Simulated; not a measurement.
With DFT-r²SCAN with PAW potentials, Li in the fcc (Cu type) structure (Fm-3m) relaxes to a = 4.377 Å. Li has 12 nearest neighbours from 3.09 Å (cuboctahedral).

Electronic character: metallic (no gap).

The bulk modulus is 13.0 GPa. The relaxed-ion elastic constants in GPa are C11 = 15.4, C12 = 11.8, C44 = 10.1. The elastic constants imply a Debye temperature near 371 K.

The workflow started from a Materials Project entry (that database holds measured and hypothetical structures alike); the Crystallography Open Database files this formula in space group No. 225, but the cells were not matched. It is not the phase usual at ambient conditions (space group No. 229). Symmetry was held in the r²SCAN relaxation; its stability against distortions is not shown here. As this level gives no gap, shear constants depend on the k-mesh and smearing (Fermi–Dirac, 0.1 eV here).

Potentials: the later of the program's two PAW sets.
